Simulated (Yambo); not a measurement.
Yambo run on CsICl2 (space group R-3m, No. 166). The wavefunctions are norm-conserving PBEsol (Quantum ESPRESSO, 70 Ry, scalar-relativistic) ones on a 2×2×2 mesh (15 occupied bands); a = b = c = 5.4485 Å, α = β = γ = 69.50°.

Yambo input:

```
rim_cut
gw0
dyson
el_el_corr
HF_and_locXC
ppa
em1d
RandQpts= 1000000
RandGvec= 1 Ry
EXXRLvcs= 70 Ry
VXCRLvcs= 280 Ry
Chimod= "HARTREE"
% BndsRnXp
 1 | 257 |
%
NGsBlkXp= 8 Ry
% LongDrXp
 1.0 | 1.0 | 1.0 |
%
PPAPntXp= 27.2114 eV
% GbndRnge
 1 | 160 |
%
GTermKind= "none"
DysSolver= "n"
ExtendOut
% QPkrange
 2 | 2 | 16 | 16 |
 3 | 3 | 15 | 16 |
%
```

k points by index: 2 = L, 3 = F.

Resulting energies as the program prints them:

```
#    K-point    Band    Eo [eV]    E [eV]    E-Eo [eV]    Vxc [eV]    Vnlxc [eV]    Sc|Eo [eV]    Sc|E [eV]    dSc/dw|Eo [eV]    Re(Z)    Im(Z)
#
    2    16    2.332479    3.429284    1.096805    -12.42269    -8.600472    -2.471115    -2.725412    -6.308551    0.811795    -0.001276
    3    15    0.000000    -1.274750    -1.274750    -12.57359    -16.00561    1.855278    2.157271    -6.445917    0.808481    -0.001378
    3    16    2.484057    3.626801    1.142745    -12.87053    -8.977731    -2.478828    -2.750052    -6.457999    0.808192    -0.001290
```
(The two width columns are left out.) Convergence of these settings isn't established.

Spin-orbit coupling is not included.

Geometry relaxed with PBEsol.
